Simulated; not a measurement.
A decomposition energy, worked out: SnBi2O

All numbers below come from DFT PBE, scalar-relativistic, plane waves, PAW. Settings: cutoff 420 eV, Γ-centred meshes spaced at most about 0.3 Å⁻¹, and about 0.25 Å⁻¹ or finer for metals (2π included), Gaussian smearing. No spin polarisation.

The zero of energy is the elements' standard structures at the same level (O₂ as a molecule); no fitted shifts are applied. The references include grey tin.

Temperature and zero-point effects are left out. No dispersion correction is applied, so the spacing and binding between layers, chains or molecules are poorly described (SnO P4/nmm). These runs have no spin–orbit coupling, which can matter for Bi.

A trial structure of SnBi2O (reached from: LuTlTe2 type (R-3m); relaxed: space group R-3m (No. 166), a = 3.470 Å, c = 27.172 Å) has a formation energy of -0.165 eV/atom. At its composition the lowest mixture among the elements and 14 reference phases computed alike (others may be missing) consists of these:

| phase | source | ΔE_f (eV/atom) |
| --- | --- | --- |
| Bi (solid) | element | 0.000 |
| SnO (P4/nmm) | COD | -1.261 |

Problem. Write the balanced decomposition and find its energy per atom, per formula unit and per mole of formula units.

Solution. Balancing Sn, Bi and O gives SnBi2O → 2 Bi + SnO. The left side holds 4 atoms, and the products take 2/4 (Bi) and 2/4 (SnO) of them. The mixture therefore lies at 2/4 × (0.000) + 2/4 × (-1.261) = -0.631 eV/atom. The reaction energy is -0.631 − (-0.165) = -0.466 eV/atom. Times 4 atoms that is -1.864 eV per SnBi2O, and times 96.485 it is -180 kJ per mole of SnBi2O. Decomposition is downhill, so the trial structure is unstable against this mixture.
